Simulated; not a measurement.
CaMg2Bi2:
Space group P-3m1 (No. 164); a = b = 4.791 Å, c = 7.727 Å, α = β = 90.00°, γ = 120.00°

| atom | site | symmetry | x | y | z |
|---|---|---|---|---|---|
| Mg | 2d | 3m. | 0.6667 | 0.3333 | 0.3721 |
| Bi | 2d | 3m. | 0.3333 | 0.6667 | 0.2394 |
| Ca | 1a | -3m. | 0.0000 | 0.0000 | 0.0000 |

Relaxed at zero pressure with PBE in a plane-wave PAW code.

Problem. The volume is lowered by 9 % and shape and atoms relax at that volume. What pressure results, and how do the axes share the change?

Solution. 4.0 GPa; a -2.8 %, b -2.8 %, c -3.7 %; the energy rises by 32 meV/atom.

Problem. The gap sampled on the k-mesh is 0.44 eV before. And after?

Solution. 0.68 eV.

Problem. Give the new structure.

Solution. 
Space group P-3m1 (No. 164); a = b = 4.657 Å, c = 7.442 Å, α = β = 90.00°, γ = 120.00°

| atom | site | symmetry | x | y | z |
|---|---|---|---|---|---|
| Mg | 2d | 3m. | 0.6667 | 0.3333 | 0.3715 |
| Bi | 2d | 3m. | 0.3333 | 0.6667 | 0.2348 |
| Ca | 1a | -3m. | 0.0000 | 0.0000 | 0.0000 |

The phase is kept; no other phase was compared at this pressure.

The workflow started from an entry of the Crystallography Open Database (COD). Its standing as an ambient phase is unchecked. The PBE relaxation kept the symmetry of its start; its stability against distortions is not shown here. Scalar-relativistic: spin–orbit coupling is off unless named, which matters more the heavier the elements.

Potentials: the later of the program's two PAW sets.
